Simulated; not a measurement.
BAs:
```
BAs
1.0
    5.85668     0.00000     0.00000
    0.00000     5.85668     0.00000
    0.00000     0.00000     3.37154
B As
4 4
Direct
  0.32273   0.67727   0.00000
  0.67727   0.32273   0.00000
  0.82273   0.82273   0.50000
  0.17727   0.17727   0.50000
  0.31838   0.31838   0.00000
  0.68162   0.68162   0.00000
  0.18162   0.81838   0.50000
  0.81838   0.18162   0.50000
```

Relaxed with r²SCAN.

### Question
Give charges and volumes of the independent atoms from Bader basins, r²SCAN in a plane-wave PAW code.

### Answer


| atom | Bader charge (e) | Bader volume (Å³) |
|---|---|---|
| B1 | +0.20 | 9.2 |
| As5 | -0.20 | 19.8 |

Space group P4_2/mnm. The start of the workflow was typed in or built on a structure type; neither database checked (COD, Materials Project) lists it. It is not the phase usual at ambient conditions (space group No. 216). Symmetry was held in the r²SCAN relaxation; its stability against distortions is not shown here.

Potentials: the later of the program's two PAW sets.
